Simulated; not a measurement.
A geometry of TiCo away from equilibrium: step 2 of the relaxation of a relaxed TiCo cell, doubled along one cell vector, shaken by Gaussian noise of σ = 0.08 Å a coordinate. Calculation: PBE (plane waves to 420 eV, PAW, scalar-relativistic). Γ-centred k-mesh 7×4×7 on the run's cell (coarser than for final values), Fermi–Dirac smearing 0.05 eV.

```xyz
12
Lattice="4.5976 0.0001 0.0057 0.0002 9.1589 0.0019 0.0057 0.0010 4.5825" Properties=species:S:1:pos:R:3:forces:R:3 pbc="T T T" free_energy=-45747.718 pressure_GPa=0.6
Ti     0.0007     2.3065     2.2286    0.0167   -1.7761   -0.3326
Ti    -0.0777     6.9248     2.2322    0.2391   -0.6287    0.3189
Ti     2.2379     2.3513    -0.1019    0.3025   -1.3603   -0.0529
Ti     2.3185     6.8222     0.0195   -0.5730    0.2888   -0.2502
Ti     2.3049    -0.0132     2.3361   -0.1294   -0.0891   -1.4034
Ti     2.4648     4.5494     2.1771    0.1283   -0.0917    0.3398
Co     2.5382     0.0136    -0.1112    1.4690   -0.2449    0.4508
Co     2.1044     4.5186    -0.0213   -1.6733    0.4816   -0.6073
Co     0.0561    -0.1202     2.6327   -0.4117    0.6363    2.2142
Co     0.0912     4.4577     2.3149    0.7900    0.8185    0.5514
Co     0.0159     2.5501    -0.0391   -0.5078    1.7276   -0.3112
Co    -0.0720     6.8947     0.0632    0.3496    0.2379   -0.9175
```

Positions in Å, forces in eV/Å, free energy of the cell in eV (comparable only within this code, potentials and settings). Largest force: 2.34 eV/Å, on Co9 (atoms numbered as listed); the geometry lies 0.81 eV/atom above the end of its relaxation.

No spin polarisation in the result. A magnetic state may lie lower.

Of the parent cell (Pm-3m (No. 221)): The first start was generated by placing the elements on the sites of a structure type. Materials Project lists a structure of TiCo in the same space group, Pm-3m (No. 221); the sites were not compared with it, nor with measured phases.

The end of the path is a generated cell of TiCo: the first start was made by placing the elements on the sites of a structure type, and the end was not matched to a known phase here, so it may be hypothetical. Known forms of TiCo include space group No. 221.
